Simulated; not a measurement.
Phonons of a relaxed structure of Hf by density-functional perturbation theory (low response-accuracy setting, no LO–TO term) at Γ and zone-boundary points with q components 0 or ½ of the primitive reciprocal vectors. These are PBE (plane waves to 420 eV, PAW, scalar-relativistic) values and carry that method's errors. Γ-centred k-mesh 18×18×10, Fermi–Dirac smearing 0.05 eV. The values are rounded to 5 cm⁻¹; in metals and narrow-gap cells they move by 10 % and more with mesh and smearing.

```
CELL_PARAMETERS angstrom
      3.20412     0.00000     0.00000
     -1.60206     2.77485     0.00000
      0.00000     0.00000     5.06897
ATOMIC_POSITIONS crystal
  Hf 0.33333 0.66667 0.25000
  Hf 0.66667 0.33333 0.75000
```

Space group P6₃/mmc (No. 194), hcp (Mg type).

Is this structure dynamically stable at those wavevectors?

No instability shows at these points (nothing beyond 15i cm⁻¹, the threshold used here). Other wavevectors were not sampled, so this does not prove stability.

Give the phonon wavenumbers.


| q | wavenumbers (cm⁻¹; i marks imaginary) |
|---|---|
| Γ | 0 (×3), 80 (×2), 95 |
| M (½, 0, 0) | 65, 70, 115, 120, 130, 135 |
| A (0, 0, ½) | 55 (×4), 105 (×2) |
| L (½, 0, ½) | 100 (×4), 150 (×2) |

No spin polarisation in the result.
